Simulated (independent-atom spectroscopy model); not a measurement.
## X-ray reflectivity of WS₂ / AlN / MgO

Simulated: specular X-ray reflectivity by Parratt recursion with Névot-Croce roughness and Henke factors; no beam divergence or background; θ is the grazing angle of incidence, not 2θ. Photon energy 8047.8 eV; layers from the top.

```
layer  density (g/cm³)  thickness (nm)  roughness of its top (nm)
  WS₂             7.38            35.7                       0.15
  AlN             3.09            5.43                       0.21
  MgO             3.58       substrate                       0.42
```

(θ (°), log₁₀ R): (0.070, -0.01), (0.090, -0.02), (0.110, -0.02), (0.130, -0.02), (0.150, -0.03), (0.170, -0.03), (0.190, -0.04), (0.210, -0.04), (0.230, -0.05), (0.250, -0.06), (0.270, -0.07), (0.290, -0.08), (0.310, -0.10), (0.330, -0.14), (0.350, -0.23), (0.370, -0.55), (0.390, -0.71), (0.410, -0.81), (0.430, -1.34), (0.450, -1.25), (0.470, -1.11), (0.490, -1.36), (0.510, -1.91), (0.530, -1.75), (0.550, -1.51), (0.570, -1.58), (0.590, -1.96), (0.610, -2.36), (0.630, -2.05), (0.650, -1.86), (0.670, -1.94), (0.690, -2.25), (0.710, -2.64), (0.730, -2.46), (0.750, -2.22), (0.770, -2.20), (0.790, -2.39), (0.810, -2.74), (0.830, -2.90), (0.850, -2.63), (0.870, -2.47), (0.890, -2.50), (0.910, -2.72), (0.930, -3.11), (0.950, -3.14), (0.970, -2.81), (0.990, -2.67), (1.010, -2.73), (1.030, -3.01), (1.050, -3.47)

The reflectivity stays below one half from 0.37° on. Away from its ends the grid shows 6 minima deeper than 0.02 in log₁₀ R, and log₁₀ R is -3.5 at 1.05°.
